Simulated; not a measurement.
Problem. LiCu2P2 in space group I4/mmm (No. 139; P on 4e, Cu on 4d, Li on 2a) is relaxed with r²SCAN (plane waves, PAW). What lattice parameters of the conventional cell result?

Solution. a = 3.858 Å, c = 9.490 Å.

Problem. Give the free coordinates with the occupied sites.

Solution. In one choice of origin and axes:

```json
[
 {"atom": "P", "site": "4e", "symmetry": "4mm", "x": "0.0000", "y": "0.0000", "z": "0.3871"},
 {"atom": "Cu", "site": "4d", "symmetry": "-4m2", "x": "0.0000", "y": "0.5000", "z": "0.2500"},
 {"atom": "Li", "site": "2a", "symmetry": "4/mmm", "x": "0.0000", "y": "0.0000", "z": "0.0000"}
]
```

Problem. Is it a metal or does it have a gap at this level?

Solution. No gap at this level.

The workflow started from an entry of the Crystallography Open Database (COD). Its standing as an ambient phase is unchecked. The cell was relaxed with r²SCAN under the symmetry of its start; its stability against distortions is not shown here. No spin polarisation was allowed.

Potentials: the later of the program's two PAW sets.
